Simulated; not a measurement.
The relaxed structure here is a generated cell of Mo: the first start was made by placing the elements on the sites of a structure type, and the end was not matched to a known phase here, so it may be hypothetical. Known forms of Mo include space group No. 229.

The end point of a relaxation of Mo. Space group Cmcm (No. 63), AFLOW prototype A_oC4_63_c (A20). The numbers are results of r2SCAN (plane waves to 500 eV, PAW, scalar-relativistic), not measurements.

Space group Cmcm (No. 63); a = 2.5570 Å, b = 5.3700 Å, c = 4.6385 Å, α = β = γ = 90.00°

```csv
atom,site,symmetry,x,y,z
Mo,4c,m2m,0.0000,0.1434,0.7500
```
(The calculation used a cell of 2 atoms; values per cell refer to that cell.)

| Quantity | Result |
|---|---|
| Volume per atom | 15.92 Å³ |
| Density | 10.01 g/cm³ |
| Band gap | no gap (metallic) |
| Density of states at the Fermi level | about 1.1 states/eV/atom (0.05 eV Fermi–Dirac broadening, 20×20×10 k-mesh) |
| Shortest distances | Mo–Mo 2.56 Å |
| k-mesh | 20×20×10 |

Band energies at high-symmetry points (eV from the Fermi level; labels of this space group; no spin-orbit coupling), from −5 eV up to 1.1 eV:

```csv
point,energies
Γ,-2.92 -2.55 -0.69 -0.37 1.14
Y,-4.10 -3.73 -2.08 -1.99 -1.61 0.84
C0,-4.52 -3.83 -3.36 -2.33 -1.45 -0.49 0.54
Σ0,-4.52 -3.83 -3.36 -2.33 -1.45 -0.49 0.54
Z,-2.68 -2.68 -1.71 -1.71 0.88 0.88
A0,-3.95 -3.95 -2.60 -2.60 -1.81 -1.81 1.10 1.10
E0,-3.95 -3.95 -2.60 -2.60 -1.81 -1.81 1.10 1.10
T,-3.83 -3.83 0.99 0.99
```

No spin polarisation in the result.

The run could not lose the symmetry of its start: the end is stationary, and may be a saddle point rather than a minimum.
